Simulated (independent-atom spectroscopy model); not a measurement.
Electron backscattering and penetration of Ti₃Sn₅S₁₂

Material: Ti₃Sn₅S₁₂, density 4.062 g/cm³ (from a DFT-relaxed cell). Monte Carlo simulation with 6000 electron tracks, free-atom Dirac elastic cross sections and the Joy-Luo stopping power; no straggling, secondaries or channelling.

Beam tilt 0° from the normal.

```
beam (keV)  backscatter coefficient  mean exit energy / beam energy  depth holding 99 % of tracks (nm)  median deposition depth (nm)  radius holding 90 % of exits (nm)
         3                     0.30                            0.69                                110                            35                                 57
         5                     0.31                            0.70                                240                            76                                130
        50                     0.31                            0.70                              10000                          3300                               5900
```

Run: 1.6 s of CPU time on 1 thread of Intel(R) Xeon(R) Processor @ 2.60GHz (shared host), peak memory 0.87 GiB.
